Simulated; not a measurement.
SnSe₂ in space group R3m (No. 160; Sn on 3a, Se on 3a, Se on 3a) at seven volumes, the unnamed program at the LDA level (PAW), shape and atoms relaxed at each. One row is withheld.

| V (Å³/atom) | P (GPa) |
|---|---|
| 21.271 | 7.44 |
| 21.972 | ? |
| 22.673 | 2.06 |
| 23.374 | 0.00 |
| 24.076 | -1.73 |
| 24.777 | -3.14 |
| 25.478 | -4.29 |

Task: Fit the shown pressures and predict the withheld one.

Result: P = (3/2)B₀(x^(7/2) − x^(5/2))[1 + (3/4)(B′ − 4)(x − 1)] with x = (V₀/V)^(2/3). Least squares on the six rows gives V₀ = 23.373 Å³/atom, B₀ = 62.2 GPa, B′ = 5.09. At V = 21.972, x = 1.0421 and P = 4.50 GPa. The run itself gave 4.53 GPa.

The cell is a constructed one: a structure type filled with these elements; neither database checked (COD, Materials Project) lists it. COD files the formula under space group No. 164, 217, so this cell is another polymorph or a model. Its standing as an ambient phase is unchecked. The cell was relaxed with LDA under the symmetry of its start; whether a distortion lowers the energy is not shown. No dispersion correction was used. Under compression the cell shortens less, in proportion, along the stacking axis than in the plane, so it does not behave as a crystal of weakly bound layers. Spin–orbit coupling is left out wherever it is not named.

Potentials: the earlier of the program's two PAW sets. The files were generated under PBE; for other functionals the program regenerates the frozen cores, and for LDA and PBEsol the local potential too.
